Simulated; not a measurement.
Pt:
```yaml
crystal:
  lattice:
    - [4.21928, 0.00000, 0.00000]
    - [-2.10964, 3.65401, 0.00000]
    - [0.00000, 0.00000, 26.00000]
  atoms:
    - { symbol: Pt, position: [0.33333, 0.66667, 0.50000] }
    - { symbol: Pt, position: [0.66667, 0.33333, 0.50000] }
```
The run is spin-polarised; directions of the spins, atom by atom: ↑ ↑.
Free-standing layer in the xy plane with vacuum along z and no interaction between images.

Relaxed with PBE.

Q: All from PBE in a plane-wave PAW code, unless another level is named. Give the electronic character.

A: metallic.

Q: What about the work function?

A: 6.27 eV.

Space group P6/mmm (flat honeycomb-type). The layer was typed in or built on a layer type; whether it exists free-standing was not checked. It is flat by the symmetry kept. The PBE relaxation kept the symmetry of its start; whether a distortion lowers the energy is not shown. Spin order of the final state: ferromagnetic, the lowest of the orders tried (three antiparallel starts lost their moments and ended higher in energy), not a proven ground state. Spin–orbit coupling is left out wherever it is not named.

Potentials: the later of the program's two PAW sets.
